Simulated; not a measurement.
GeTe4Pb3 in space group P4/mmm (No. 123; Pearson symbol tP8) under volume change, LDA in a plane-wave PAW code, shape and atoms relaxed at each volume.

```csv
V (Å³/atom),E − E(relaxed) (meV/atom),P (GPa),gap on the k-mesh (eV)
28.066,47.0,5.92,0.13
28.991,19.7,3.61,0.23
29.916,4.6,1.65,0.31
30.841,0.0,0.00,0.39
31.767,4.2,-1.40,0.47
32.692,15.8,-2.59,0.53
33.617,33.7,-3.59,0.59
```

Q: What does a third-order Birch–Murnaghan fit give for V₀, B₀ and B′?

A: V₀ = 30.84 Å³/atom, B₀ = 50.6 GPa, B′ = 4.6.

Q: How does the gap respond to pressure near equilibrium?

A: dE_g/d ln V ≈ 2.5 eV, so dE_g/dP = −(dE_g/d ln V)/B₀ ≈ -50 meV/GPa (for the gap sampled on this mesh).

The first step of the workflow began from a Materials Project structure, measured or hypothetical; the Crystallography Open Database copy checked does not list it. With Ge and Pb taken as one species the cell has the higher symmetry Fm-3m, so it may be an ordered model of a mixed-site phase. Whether it is the stable phase at ambient conditions was not checked. The cell was relaxed with LDA under the symmetry of its start. At this level the phase is dynamically unstable (imaginary phonons). Spin–orbit coupling is left out wherever it is not named.

Potentials: the later of the program's two PAW sets.
